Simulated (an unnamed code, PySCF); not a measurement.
H3ClSi (SMILES [SiH3]Cl): properties at several levels of theory

| quantity | value | level | conditions |
|---|---|---|---|
| dipole moment | 1.27 D | PBE/def2-TZVPD, PySCF | [1] |
| dipole moment | 1.35 D | PBE0/def2-TZVPD, PySCF | [1] |
| dipole moment | 1.40 D | ωB97X/def2-TZVPD, PySCF | [1] |
| highest occupied level | -7.70 eV | PBE/def2-TZVPD, PySCF | [1] |
| highest occupied level | -9.06 eV | PBE0/def2-TZVPD, PySCF | [1] |
| highest occupied level | -11.49 eV | ωB97X/def2-TZVPD, PySCF | [1] |
| mean static polarisability | 44.2 bohr³ | PBE/def2-TZVPD, PySCF | [1] |
| mean static polarisability | 42.6 bohr³ | PBE0/def2-TZVPD, PySCF | [1] |
| mean static polarisability | 42.2 bohr³ | ωB97X/def2-TZVPD, PySCF | [1] |
| orbital gap | 6.49 eV | PBE/def2-TZVPD, PySCF | [1] |
| orbital gap | 8.69 eV | PBE0/def2-TZVPD, PySCF | [1] |
| orbital gap | 13.08 eV | ωB97X/def2-TZVPD, PySCF | [1] |
| atomisation energy | 339.6 kcal/mol | CCSD(T)/CBS(cc-pV(Q+d)Z,cc-pV(5+d)Z) + [CCSDT(Q) - CCSD(T)]/cc-pV(T+d)Z + core + X2C, the unnamed code | [2] |
| atomisation energy De | 340.6 kcal/mol | CCSD(T)/CBS(def2-TZVPPD,def2-QZVPPD), the unnamed code | [3] |
| dipole moment | 1.31 D | measured (NIST CCCBDB, as tabulated in the package chemicals) | [4] |
| vertical ionisation energy (to the doublet) | 11.89 eV | RI-MP2/CBS(aug-cc-pV(T+d)Z,aug-cc-pV(Q+d)Z)+[CCSD(T)-MP2]/aug-cc-pV(T+d)Z, the unnamed code | [3] |

[1] gas phase, geometry B3LYP-D3(BJ)/def2-TZVP. [2] electronic, to ground-state atoms. No spin-orbit coupling. [3] geometry B3LYP-D3(BJ)/def2-TZVP (unnamed code). Frozen core, no spin-orbit coupling. [4] gas phase.

Read each number with its level of theory.
